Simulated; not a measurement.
Se:
```
CELL_PARAMETERS angstrom
      1.97438     1.13991     1.56813
     -1.97438     1.13991     1.56813
      0.00000    -2.27982     1.56813
ATOMIC_POSITIONS crystal
  Se 0.50000 0.50000 0.50000
```

Relaxed with LDA. Special points in fractions of this cell's reciprocal vectors: Γ (0.000, 0.000, 0.000); L (0.500, 0.000, 0.000); T (0.500, -0.500, 0.500); P0 (0.482, -0.518, 0.482); P2 (0.482, 0.482, 0.482); F (0.500, -0.500, 0.000).

**Question.** List the band energies nearest the Fermi level at these points for plane-wave PAW LDA.

**Answer.** In eV from the Fermi level; about four levels below and three above (degenerate sets whole), none deeper than 8.9 eV; … stands for higher levels left out; points with the same levels are listed once.

```json
[
 {"k": "Γ", "below": "–", "above": "1.41 1.56 1.56"},
 {"k": "L", "below": "-7.50", "above": "3.03 3.12 10.14"},
 {"k": "T", "below": "-3.62 -3.62 -3.31", "above": "…"},
 {"k": "P0", "below": "-3.62 -3.62 -3.30", "above": "…"},
 {"k": "F", "below": "-5.49 -5.27", "above": "2.52 4.49 …"}
]
```

Space group R-3m. The start of the workflow was typed in or built on a structure type; the Crystallography Open Database copy checked does not list it. It is not the phase usual at ambient conditions (space group No. 152). The cell lies within 0.15 Å of space group Pm-3m: it is nearly simple cubic, with a slight rhombohedral distortion at which the stress vanishes in LDA. Symmetry was held in the LDA relaxation; its stability against distortions is not shown here. The volume moved by -22 % from the start of the relaxation. Scalar-relativistic: spin–orbit coupling is off unless named, which matters more the heavier the elements.

Potentials: the earlier of the program's two PAW sets. The files were generated under PBE; for other functionals the program regenerates the frozen cores, and for LDA and PBEsol the local potential too.
